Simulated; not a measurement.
ZrC:
```xyz
2
Lattice="2.8910 0.0000 0.0000 0.0000 2.8910 0.0000 0.0000 0.0000 2.8910" Properties=species:S:1:pos:R:3 pbc="T T T"
Zr     0.0000     0.0000     0.0000
C      1.4455     1.4455     1.4455
```

Relaxed with PBEsol. Special points in fractions of this cell's reciprocal vectors: Γ (0.000, 0.000, 0.000); X (0.000, 0.500, 0.000); M (0.500, 0.500, 0.000); R (0.500, 0.500, 0.500).

Problem. List the band energies nearest the Fermi level at these points for the unnamed program at the PBEsol level (PAW).

Solution. In eV from the Fermi level; about four levels below and three above (degenerate sets whole), none deeper than 8.9 eV; … stands for higher levels left out; points with the same levels are listed once.

| k | below | above |
|---|---|---|
| Γ | -2.09 -2.09 | 1.22 1.22 1.22 |
| X | -5.82 -1.14 -1.14 -0.97 | 5.91 6.29 … |
| M | -2.23 -2.23 -0.67 | 1.93 2.68 2.68 |
| R | -7.23 -5.55 -5.55 -5.55 | 8.04 8.04 … |

Space group Pm-3m (CsCl type). A made-up cell: these elements were put on the sites of a structure type; neither database checked (COD, Materials Project) lists it. It is not the phase usual at ambient conditions (space group No. 225). The cell was relaxed with PBEsol under the symmetry of its start. At this level the phase is mechanically unstable. The run is not spin-polarised. Spin–orbit coupling is left out wherever it is not named.

Potentials: the earlier of the program's two PAW sets. The files were generated under PBE; for other functionals the program regenerates the frozen cores, and for LDA and PBEsol the local potential too.
